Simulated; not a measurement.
# CmPd (CsCl-type structure, lowered slightly to P4/mmm when read at 0.01 Å)

Level of theory: DFT, PBE with spin–orbit coupling, two-component spinors; plane waves to 420 eV with PAW datasets, Γ-centred 10×10×5 mesh, 0.05 eV Gaussian smearing; PAW files: the program's generated set soft_2.

```xyz
4
Lattice="3.5573 0.0000 0.0000 0.0000 3.5713 3.5713 0.0000 0.0000 7.1425" Properties=species:S:1:pos:R:3 pbc="T T T"
Cm    0.0000    0.0000    0.0000
Pd    1.7787    1.7856    1.7856
Cm    0.0000    0.0000    3.5713
Pd    1.7787    1.7856    5.3569
```

The cell came from substitution into a structure type; no database entry of this phase was matched, which doesn't show that none exists.

Starting moments (μB, in the order of the atoms): 7.0, 0.0, -7.0, 0.0. Spin axis [100].

The run ends antiferromagnetic, with site spin moments Cm 5.84, -5.84 μB.

The pressure at this geometry is -1.1 GPa.

Q: Which orbitals carry the states at the Fermi level, and how many states are there?

A: Within 0.1 eV of it: Cm 6d 50 %, Cm 5f 25 %, Pd 4d 14 % (shares among the projected shells; no valence p shell of Cm is among them; no valence p shell of Pd is among them). The density of states at the Fermi level is about 4 states/eV per cell, averaged over 0.3 eV.

Density of states (tetrahedra, averaged over 0.4 eV; states/eV per cell of 4 atoms; energy in eV from the Fermi level; projections on Löwdin-orthogonalised atomic orbitals, summed over sites):

```csv
E,total,Pd 4d,Cm 5f j=7/2,Cm 5f j=5/2,Cm 6d,Cm 7s
-6.45,0.0,0.0,0.0,0.0,0.0,0.0
-6.05,0.1,0.0,0.0,0.0,0.0,0.1
-5.65,0.3,0.0,0.0,0.0,0.0,0.2
-5.25,0.4,0.0,0.0,0.0,0.0,0.3
-4.85,0.7,0.1,0.0,0.0,0.1,0.4
-4.45,1.8,0.7,0.0,0.0,0.4,0.6
-4.05,11.1,7.2,0.4,0.8,1.7,0.8
-3.65,9.7,5.7,0.6,2.0,1.1,0.2
-3.25,23.5,13.1,2.0,6.1,1.7,0.2
-2.85,18.0,7.5,3.1,6.0,0.9,0.3
-2.45,12.5,5.1,3.3,3.2,0.6,0.2
-2.05,10.9,3.5,5.5,1.0,0.4,0.2
-1.65,3.0,0.9,0.8,0.2,0.7,0.3
-1.25,3.1,1.1,0.2,0.1,1.4,0.1
-0.85,0.7,0.2,0.0,0.0,0.4,0.0
-0.45,2.1,0.3,0.1,0.1,1.1,0.2
-0.05,3.8,0.5,0.4,0.4,1.8,0.3
0.35,6.2,0.4,1.4,2.1,1.8,0.2
0.75,13.1,0.5,5.5,4.4,2.2,0.1
1.15,11.2,0.5,5.7,2.2,2.4,0.1
1.55,13.5,0.6,8.2,1.0,3.2,0.1
1.95,4.5,0.2,1.4,0.1,2.2,0.0
```

Of the 7.17 f electrons on Cm, 3.91 have j = 5/2 and 3.26 have j = 7/2, a share of 55 % in j = 5/2. Without spin–orbit coupling the share would be 6/14 = 43 %, in the jj limit 84 %, so the shell stands 29 % of the way to jj coupling; exchange, which aligns spins across both levels, holds it back.

Without a U the 5f levels of Cm lie too near the Fermi level, so their share of the states there, and what hangs on it, is overstated. Site moments are of spin, integrated over Gaussian weights of 0.5 Å, which gives about a tenth less on f atoms than spheres do.

The open shells may stand above their lowest state.

On the Cm 5f shell the spin moment is 6.43 μB and the orbital moment 0.25 μB, parallel to it, 6.68 μB net (projected on atomic orbitals, along the moments' axis).

Of two timed runs behind this (inputs of 4 atoms), the shorter took 4.3 min of wall time and the longer 4.6 min, on 2 threads (processor not recorded). For example: PBE single point with spin-orbit coupling, 4.6 min. The program was a development build.
